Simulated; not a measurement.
A starting guess for MgS:

```xyz
2
Lattice="0.0000 2.5420 2.5420 2.5420 0.0000 2.5420 2.5420 2.5420 0.0000" Properties=species:S:1:pos:R:3 pbc="T T T"
S      0.0000     0.0000     0.0000
Mg     2.5420     2.5420     2.5420
```

Q: What pressure does r²SCAN (plane waves, PAW) find here?

A: 6.4 GPa.

Q: Cell and atoms are relaxed under the start's symmetry. What changes?

A: The volume grows by 7.2 % and the energy changes by -22 meV/atom; space group Fm-3m. Structure at the end of this first relaxation, on an 8×8×8 k-mesh:
```xyz
2
Lattice="0.0000 2.6016 2.6016 2.6016 0.0000 2.6016 2.6016 2.6016 0.0000" Properties=species:S:1:pos:R:3 pbc="T T T"
S      0.0000     0.0000     0.0000
Mg     2.6016     2.6016     2.6016
```

The r²SCAN relaxation kept the symmetry of its start.

Potentials: the later of the program's two PAW sets.
